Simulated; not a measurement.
AlBN2 in space group P3m1 (No. 156; B on 1b, N on 1b, Al on 1c, N on 1c) at seven volumes, PBEsol in a plane-wave PAW code, shape and atoms relaxed at each. One row is withheld.

| V (Å³/atom) | P (GPa) |
|---|---|
| 7.464 | ? |
| 7.710 | 17.38 |
| 7.956 | 8.06 |
| 8.202 | -0.01 |
| 8.448 | -6.97 |
| 8.694 | -13.00 |
| 8.941 | -18.20 |

Fit the shown pressures and predict the withheld one.

Third-order Birch–Murnaghan: P = (3/2)B₀(x^(7/2) − x^(5/2))[1 + (3/4)(B′ − 4)(x − 1)] with x = (V₀/V)^(2/3). Least squares on the six rows gives V₀ = 8.202 Å³/atom, B₀ = 249.4 GPa, B′ = 3.88. At V = 7.464, x = 1.0649 and P = 28.23 GPa. The run itself gave 28.18 GPa.

The start of the workflow was typed in or built on a structure type; neither database checked (COD, Materials Project) lists it. Whether it is the stable phase at ambient conditions was not checked. The PBEsol relaxation kept the symmetry of its start; whether a distortion lowers the energy is not shown.

Potentials: the earlier of the program's two PAW sets. The files were generated under PBE; for other functionals the program regenerates the frozen cores, and for LDA and PBEsol the local potential too.
